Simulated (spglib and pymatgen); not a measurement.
The cell below is in an arbitrary setting: basis, origin, orientation and order of atoms are not standard.

```cif
data_C2Mg2O6
_chemical_formula_sum 'C2 Mg2 O6'
_space_group_name_H-M_alt 'P 1'
_space_group_IT_number 1
_cell_length_a 5.64985
_cell_length_b 7.30838
_cell_length_c 10.30495
_cell_angle_alpha 124.217
_cell_angle_beta 155.778
_cell_angle_gamma 39.370
loop_
_space_group_symop_operation_xyz
  'x, y, z'
loop_
_atom_site_label
_atom_site_type_symbol
_atom_site_fract_x
_atom_site_fract_y
_atom_site_fract_z
_atom_site_occupancy
C1 C 0.19324 0.93451 0.22135 1
C2 C 0.19324 0.43451 0.22135 1
Mg1 Mg 0.69324 0.18451 0.72135 1
Mg2 Mg 0.69324 0.68451 0.72135 1
O1 O 0.63721 0.43451 0.94333 1
O2 O 0.47125 0.65650 0.22135 1
O3 O 0.74926 0.93451 0.49936 1
O4 O 0.02727 0.15650 0.49936 1
O5 O 0.35920 0.21252 0.94333 1
O6 O 0.91522 0.71252 0.22135 1
```

### Question
What is the symmetry of this crystal? Give space group, standard cell and sites.

### Answer
Trigonal, point group -3m, Pearson symbol hR10; the primitive cell holds 10 atoms. Sites, in one of the equivalent choices of origin:

Space group R-3c, hexagonal axes (No. 167); a = 4.6359 Å, b = 4.6359 Å, c = 14.9269 Å, α = 90.00°, β = 90.00°, γ = 120.00°

| atom | site | symmetry | x | y | z |
|---|---|---|---|---|---|
| Mg | 6b | -3. | 0.0000 | 0.0000 | 0.0000 |
| C | 6a | 32 | 0.0000 | 0.0000 | 0.2500 |
| O | 18e | .2 | 0.2780 | 0.2780 | 0.7500 |

Coordinates from mp-5348 of the Materials Project (computed, not measured). Analysis: spglib and pymatgen, 0.01 Å.
